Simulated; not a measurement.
MgCdS₂:
```cif
data_CdMgS2
_chemical_formula_sum 'Cd1 S2 Mg1'
_space_group_name_H-M_alt 'P3m1'
_space_group_IT_number 156
_space_group_name_Hall 'P 3 -2"'
_cell_length_a 4.09389
_cell_length_b 4.09389
_cell_length_c 6.62869
_cell_angle_alpha 90.000
_cell_angle_beta 90.000
_cell_angle_gamma 120.000
loop_
_atom_site_label
_atom_site_type_symbol
_atom_site_symmetry_multiplicity
_atom_site_Wyckoff_symbol
_atom_site_fract_x
_atom_site_fract_y
_atom_site_fract_z
_atom_site_occupancy
Cd1 Cd 1 b 0.33333 0.66667 0.00693 1
S1 S 1 b 0.33333 0.66667 0.39130 1
Mg1 Mg 1 c 0.66667 0.33333 0.50068 1
S2 S 1 c 0.66667 0.33333 0.87109 1
```

Relaxed with r²SCAN. 

Task: HSE06 on this cell (PAW) gives a gap of 3.02 eV. What does r²SCAN give?

Result: 2.49 eV.

Cost on shared cores: the r²SCAN run (SCF on a 8×8×4 mesh, then bands and DOS) around 90 core-seconds (rough), the HSE06 run (SCF on 6×6×3, then a few points) roughly 2.8 core-minutes; the tasks are unlike.

The start of the workflow was typed in or built on a structure type; neither database checked (COD, Materials Project) lists it. Its standing as an ambient phase is unchecked. Symmetry was held in the r²SCAN relaxation; whether a distortion lowers the energy is not shown. The volume moved by 24 % from the start of the relaxation. Spin–orbit coupling is left out wherever it is not named.

Potentials: the earlier of the program's two PAW sets. The files were generated under PBE; for other functionals the program regenerates the frozen cores, and for LDA and PBEsol the local potential too.

The program is a plane-wave DFT code.
